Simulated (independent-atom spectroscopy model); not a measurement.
Model calculation of the specular X-ray reflectivity by Parratt recursion with Névot-Croce roughness and Henke factors; no beam divergence or background; θ is the grazing angle of incidence, not 2θ. Photon energy 6930.3 eV (λ = 1.7890 Å).

Question: A film of TiSi₂ lies on Si (density 2.33 g/cm³, roughness 0.53 nm). What thickness, density and surface roughness give this curve?

| θ (°) | log₁₀ R |
| --- | --- |
| 0.08 | -0.02 |
| 0.11 | -0.02 |
| 0.14 | -0.03 |
| 0.17 | -0.04 |
| 0.2 | -0.05 |
| 0.23 | -0.06 |
| 0.26 | -0.09 |
| 0.29 | -0.15 |
| 0.32 | -0.51 |
| 0.35 | -0.80 |
| 0.38 | -1.25 |
| 0.41 | -1.36 |
| 0.44 | -1.42 |
| 0.47 | -1.91 |
| 0.5 | -1.80 |
| 0.53 | -1.83 |
| 0.56 | -2.26 |
| 0.59 | -2.25 |
| 0.62 | -2.13 |
| 0.65 | -2.41 |
| 0.68 | -2.69 |
| 0.71 | -2.46 |
| 0.74 | -2.51 |
| 0.77 | -2.88 |
| 0.8 | -2.89 |
| 0.83 | -2.71 |
| 0.86 | -2.87 |
| 0.89 | -3.22 |
| 0.92 | -3.06 |
| 0.95 | -2.95 |
| 0.98 | -3.19 |
| 1.01 | -3.45 |
| 1.04 | -3.22 |
| 1.07 | -3.19 |
| 1.1 | -3.47 |
| 1.13 | -3.62 |
| 1.16 | -3.39 |
| 1.19 | -3.41 |
| 1.22 | -3.71 |
| 1.25 | -3.76 |

Answer: The curve was made with thickness 42.9 nm, density 3.45 g/cm³ and roughness 0.18 nm. In a fit the fringe spacing fixes the thickness, the fringe contrast, and the critical angle where the film's is the higher one, the density, and the decay at high angle the roughness. Three successive clear minima on this grid, from 0.89° to 1.13°, give λ/(2Δsin θ) ≈ 43 nm without a refraction correction.
